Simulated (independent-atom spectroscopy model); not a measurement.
**X-ray reflectivity of Si / SiC**

Model calculation of the specular X-ray reflectivity by Parratt recursion with Névot-Croce roughness and Henke factors; no beam divergence or background; θ is the grazing angle of incidence, not 2θ. Photon energy 8047.8 eV; layers from the top.

```
layer  density (g/cm³)  thickness (nm)  roughness of its top (nm)
   Si             2.28            12.4                       0.24
  SiC             3.21       substrate                       0.85
```

(θ (°), log₁₀ R): (0.100, -0.01), (0.150, -0.02), (0.200, -0.03), (0.250, -0.12), (0.300, -2.11), (0.350, -1.65), (0.400, -1.77), (0.450, -2.06), (0.500, -2.50), (0.550, -3.05), (0.600, -3.22), (0.650, -3.05), (0.700, -3.00), (0.750, -3.09), (0.800, -3.30), (0.850, -3.61), (0.900, -3.89), (0.950, -3.93), (1.000, -3.84), (1.050, -3.82), (1.100, -3.89), (1.150, -4.04), (1.200, -4.25), (1.250, -4.41), (1.300, -4.45), (1.350, -4.43), (1.400, -4.43), (1.450, -4.49), (1.500, -4.60), (1.550, -4.73), (1.600, -4.83), (1.650, -4.88), (1.700, -4.89), (1.750, -4.91), (1.800, -4.97), (1.850, -5.04), (1.900, -5.13), (1.950, -5.20), (2.000, -5.25), (2.050, -5.28), (2.100, -5.32), (2.150, -5.37), (2.200, -5.43), (2.250, -5.49), (2.300, -5.55), (2.350, -5.60), (2.400, -5.64), (2.450, -5.68), (2.500, -5.73), (2.550, -5.78)

The reflectivity stays below one half from 0.3° on. Away from its ends the grid shows 4 minima deeper than 0.02 in log₁₀ R, and log₁₀ R is -5.8 at 2.55°.
